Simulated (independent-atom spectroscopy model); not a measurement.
**Microprobe k-ratios of LuGe₂**

Material: LuGe₂, density 8.856 g/cm³ (from a DFT-relaxed cell). k-ratios are calculated against notional pure-element standards by Monte Carlo with 8000 tracks; absorption is included, secondary fluorescence is not, and H to Be give no line.

Beam 20 keV at normal incidence, take-off angle 52.5°.

| line | mass share (%) | k-ratio | k / mass fraction | escaping fraction | mean depth (nm) |
| --- | --- | --- | --- | --- | --- |
| Lu Lα | 54.7 | 0.514 | 0.94 | 0.97 | 240 |
| Ge Lα | 45.3 | 0.414 | 0.91 | 0.56 | 330 |

Run: 0.61 s of CPU time on 1 thread of Intel(R) Xeon(R) Processor @ 2.60GHz (shared host), peak memory 0.87 GiB. The time includes the standards where they had not yet been cached.
